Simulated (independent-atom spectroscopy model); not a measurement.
Simulated: specular X-ray reflectivity by Parratt recursion with Névot-Croce roughness and Henke factors; no beam divergence or background; θ is the grazing angle of incidence, not 2θ. Photon energy 17479.3 eV (λ = 0.7093 Å).

Question: A film of GaP lies on SrTiO₃ (density 5.12 g/cm³, roughness 0.47 nm). What thickness, density and surface roughness give this curve?

(θ (°), log₁₀ R): (0.080, -0.03), (0.110, -0.05), (0.140, -0.39), (0.170, -1.20), (0.200, -1.60), (0.230, -2.31), (0.260, -2.40), (0.290, -2.41), (0.320, -2.73), (0.350, -3.22), (0.380, -3.22), (0.410, -3.17), (0.440, -3.40), (0.470, -3.85), (0.500, -3.91), (0.530, -3.79), (0.560, -3.93), (0.590, -4.34), (0.620, -4.55), (0.650, -4.38), (0.680, -4.42), (0.710, -4.75), (0.740, -5.13), (0.770, -4.97), (0.800, -4.90), (0.830, -5.15), (0.860, -5.61), (0.890, -5.59), (0.920, -5.42), (0.950, -5.55), (0.980, -6.00), (1.010, -6.23), (1.040, -5.98), (1.070, -6.00), (1.100, -6.35), (1.130, -6.84), (1.160, -6.61), (1.190, -6.49), (1.220, -6.73), (1.250, -7.31)

Answer: The curve was made with thickness 15.4 nm, density 4.12 g/cm³ and roughness 0.54 nm. In a fit the fringe spacing fixes the thickness, the fringe contrast the density (the film is lighter than the substrate, whose critical angle can dominate), and the decay at high angle the roughness. Three successive clear minima on this grid, from 0.86° to 1.13°, give λ/(2Δsin θ) ≈ 15 nm without a refraction correction.
